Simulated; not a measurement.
A starting guess for CaO:

```
CELL_PARAMETERS angstrom
      0.00000     2.59382     2.59382
      2.59382     0.00000     2.59382
      2.59382     2.59382     0.00000
ATOMIC_POSITIONS crystal
  Ca 0.00000 0.00000 0.00000
  O  0.25000 0.25000 0.25000
```

**Question.** What pressure does PBE in a plane-wave PAW code find here?

**Answer.** 2.6 GPa.

**Question.** Cell and atoms are relaxed under the start's symmetry. What changes?

**Answer.** The volume grows by 3.3 % and the energy changes by -5 meV/atom; space group F-43m. Structure at the end of this first relaxation, on an 8×8×8 k-mesh:
```
CELL_PARAMETERS angstrom
      0.00000     2.62168     2.62168
      2.62168     0.00000     2.62168
      2.62168     2.62168     0.00000
ATOMIC_POSITIONS crystal
  Ca 0.00000 0.00000 0.00000
  O  0.25000 0.25000 0.25000
```

The start of the workflow was typed in or built on a structure type; neither database checked (COD, Materials Project) lists it. It is not the phase usual at ambient conditions (space group No. 225). The cell was relaxed with PBE under the symmetry of its start; whether a distortion lowers the energy is not shown.

Potentials: the earlier of the program's two PAW sets.
